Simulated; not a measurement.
Computed with an electronic-structure code (plane waves, PAW, 600 eV cutoff): PBEsol, scalar-relativistic, no spin polarisation, Γ-centred 10×10×10 mesh, 0.05 eV Gaussian smearing. The datasets are the program's generated set soft_2.

The calculation on XIn2, where X is one element, gave:

| Quantity | Value |
| --- | --- |
| Space group | Immm (No. 71) |
| Conventional cell | a = 3.851 Å, b = 4.945 Å, c = 9.799 Å, α = 90.00°, β = 90.00°, γ = 90.00° |
| Volume | 31.10 Å³/atom |
| Band gap | zero (metallic) |
| Density of states at the Fermi level | 0.81 states/(eV·atom) |
| f electrons (orthogonalised atomic orbitals) | X 0.42 |
| Formation energy from the elements (0 K, uncorrected) | -0.23 eV/atom |

Sites: X on 2a, In on 4i.

Which element is X?
A. Th
B. Ac
C. Ra
D. Pa

B. X is Ac, so the compound is AcIn2.

The start was a prototype's sites filled with these elements, not a measured cell.

Scalar-relativistic only: spin–orbit splittings of the heavy atoms' levels are missing.

Time and hardware: the PBEsol single point behind this (3 atoms in its input) needed 61 s of wall time on 4 threads (processor not recorded). The program was a development build.
